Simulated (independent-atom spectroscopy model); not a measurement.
Simulated ion backscattering from a thin film (Rutherford cross sections with L'Ecuyer screening, mean atomic weights, no energy loss or resonances); ideal resolution, and atoms about as light as the ion give no peak. Conditions: 1.5 MeV ⁴He ions, scattering angle 170°.

Q: Which composition gives this spectrum?

```
energy (keV)  relative intensity
         544                 3.9
         956                 2.6
        1282                35.4
        1336               100.0
```

In this model the signal per atom, relative to the largest, is 0.0182 for the peak at 544, 0.0910 for the peak at 956, 0.619 for the peak at 1282, 1.00 for the peak at 1336.

A. Ba₁₄Ru₃Cl₄O₁₃
B. Ba₆Ru₃Cl₂O₁₂
C. Ba₇Ru₄Cl₂O₁₅
D. Ba₁₄Ru₄Cl₂O₁₅

A: C. Assignments: 544 O, 956 Cl, 1282 Ru, 1336 Ba. Intensity over signal per atom gives O 3.9/0.0182 ≈ 210, Cl 2.6/0.0910 ≈ 29, Ru 35.4/0.619 ≈ 57, Ba 100.0/1.00 ≈ 100, in the ratio 15 : 2 : 4 : 7.
